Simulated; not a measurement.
YOF:
```cif
data_F2O2Y2
_chemical_formula_sum 'Y2 O2 F2'
_space_group_name_H-M_alt 'P4/nmm :1'
_space_group_IT_number 129
_space_group_name_Hall 'P 4ab 2ab -1ab'
_cell_length_a 3.85991
_cell_length_b 3.85991
_cell_length_c 5.50030
_cell_angle_alpha 90.000
_cell_angle_beta 90.000
_cell_angle_gamma 90.000
loop_
_space_group_symop_operation_xyz
  'x, y, z'
  '-y+1/2, x+1/2, z'
  '-x, -y, z'
  'y+1/2, -x+1/2, z'
  'x+1/2, -y+1/2, -z'
  '-y, -x, -z'
  '-x+1/2, y+1/2, -z'
  'y, x, -z'
  '-x+1/2, -y+1/2, -z'
  'y, -x, -z'
  'x+1/2, y+1/2, -z'
  '-y, x, -z'
  '-x, y, z'
  'y+1/2, x+1/2, z'
  'x, -y, z'
  '-y+1/2, -x+1/2, z'
loop_
_atom_site_label
_atom_site_type_symbol
_atom_site_symmetry_multiplicity
_atom_site_Wyckoff_symbol
_atom_site_fract_x
_atom_site_fract_y
_atom_site_fract_z
_atom_site_occupancy
Y1 Y 2 c 0.00000 0.50000 0.29044 1
O1 O 2 b 0.50000 0.50000 0.50000 1
F1 F 2 a 0.00000 0.00000 0.00000 1
```

Relaxed at zero pressure with PBE (plane waves, PAW).

The volume is lowered by 9 % and shape and atoms relax at that volume. What pressure results, and how do the axes share the change?

14.2 GPa; a -2.9 %, b -2.9 %, c -3.4 %; the energy rises by 50 meV/atom.

The gap sampled on the k-mesh is 5.06 eV before. And after?

5.37 eV.

Give the new structure.


Space group P4/nmm, origin choice 1 (No. 129); a = b = 3.747 Å, c = 5.313 Å, α = β = γ = 90.00°

| atom | site | symmetry | x | y | z |
|---|---|---|---|---|---|
| Y | 2c | 4mm | 0.0000 | 0.5000 | 0.2851 |
| O | 2b | -4m2 | 0.5000 | 0.5000 | 0.5000 |
| F | 2a | -4m2 | 0.0000 | 0.0000 | 0.0000 |

The phase is kept; no other phase was compared at this pressure.

The workflow started from a Materials Project entry (that database holds measured and hypothetical structures alike); the Crystallography Open Database copy checked does not list it. COD files the formula under space group No. 166, so this cell is another polymorph or a model. Whether it is the stable phase at ambient conditions was not checked. The cell was relaxed with PBE under the symmetry of its start; its stability against distortions is not shown here. The run is not spin-polarised. Spin–orbit coupling is left out wherever it is not named.

Potentials: the later of the program's two PAW sets.
